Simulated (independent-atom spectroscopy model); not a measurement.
Simulated without chemical shifts from Dirac-Slater cross sections, dipole angular factors and TPP-2M paths; analyser transmission is flat. The TPP-2M gap parameter is 4.8 eV. Listed are full shells bound by more than 14 eV, with kinetic energy above 150 eV and area above 1 % of the strongest (a doublet is listed only if both partners pass the cuts on binding and kinetic energy, and then whole if its stronger partner passes 1 %); Auger lines and the 2s levels of N, O and F are left out, and shallow levels are bands in real solids. Conditions: photon energy 1486.7 eV, 54.7° between source and analyser; density 5.88 g/cm³.

Question: Every element of the compound shows at least one peak. Which elements are present, and in what ratio?

| binding energy (eV) | relative intensity |
| --- | --- |
| 18.7 | 13.6 |
| 100.0 | 25.6 |
| 103.5 | 13.3 |
| 159.5 | 13.4 |
| 532.0 | 39.9 |
| 1116.4 | 100.0 |
| 1143.2 | 49.2 |
| 1299.0 | 19.7 |

In this model the signal per atom, relative to the largest, is 1.00 for the peak at 1116.4, 0.266 for the peak at 532.0.

Answer: Ga₂O₃. Assignments: 18.7 Ga 3d, 100.0 Ga 3p3/2, 103.5 Ga 3p1/2, 159.5 Ga 3s, 532.0 O 1s, 1116.4 Ga 2p3/2, 1143.2 Ga 2p1/2, 1299.0 Ga 2s. Intensity over signal per atom gives Ga 100.0/1.00 ≈ 100, O 39.9/0.266 ≈ 150, in the ratio 2 : 3.
